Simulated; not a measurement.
ZnGeP2:
```cif
data_Ge2P4Zn2
_chemical_formula_sum 'Ge2 Zn2 P4'
_space_group_name_H-M_alt 'P 1'
_space_group_IT_number 1
_cell_length_a 6.60454
_cell_length_b 6.60454
_cell_length_c 6.60454
_cell_angle_alpha 131.295
_cell_angle_beta 131.295
_cell_angle_gamma 71.345
loop_
_space_group_symop_operation_xyz
  'x, y, z'
loop_
_atom_site_label
_atom_site_type_symbol
_atom_site_fract_x
_atom_site_fract_y
_atom_site_fract_z
_atom_site_occupancy
Ge1 Ge 0.50000 0.50000 0.00000 1
Ge2 Ge 0.25000 0.75000 0.50000 1
Zn1 Zn 0.00000 0.00000 0.00000 1
Zn2 Zn 0.75000 0.25000 0.50000 1
P1 P 0.37500 0.37919 0.50419 1
P2 P 0.62081 0.12500 0.99581 1
P3 P 0.87500 0.87081 0.49581 1
P4 P 0.12919 0.62500 0.00419 1
```

Relaxed with r²SCAN.

### Question
Decompose the optical modes at the zone centre into irreducible representations, and say which are infrared and Raman allowed.

### Answer
Point group -42m: Γ_opt = A1 + 2A2 + 3B1 + 3B2 + 6E. Infrared: B2, E. Raman: A1, B1, B2, E.

### Question
Assign frequencies (DFPT, plane-wave PAW r²SCAN; without the LO–TO term).

### Answer
E 102, B2 124, B1 126, E 146, E 203, B1 245, A2 321, A1 325, E 328, B2 339, E 362, A2 363, E 376, B1 384, B2 394 cm⁻¹.

Subscripts of B labels follow the axes of the standard setting.

Space group I-42d (chalcopyrite). The cell was relaxed with r²SCAN under the symmetry of its start; of distortions, only those at the zone centre were tested.

Potentials: the later of the program's two PAW sets.
